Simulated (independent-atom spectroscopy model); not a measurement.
Calculated: refractive index n = 1 − δ + i β from Henke atomic scattering factors, independent atoms; the tables cover 30 eV to 30 keV.

The intended calculation: YbMoClO₄, density 4.797 g/cm³, photon energy 6403.8 eV.

Problem. This was typed. What does the program do?

```yaml
formula: Yb4MoClO
density: 4.797   # g/cm3
photon_energy: 6403.8   # eV
```

Solution. It runs and returns δ = 1.897e-05, β = 1.860e-06. The atom counts were typed in reverse order, Yb₄MoClO for YbMoClO₄. The sound input gives δ = 2.069e-05 and β = 1.594e-06.
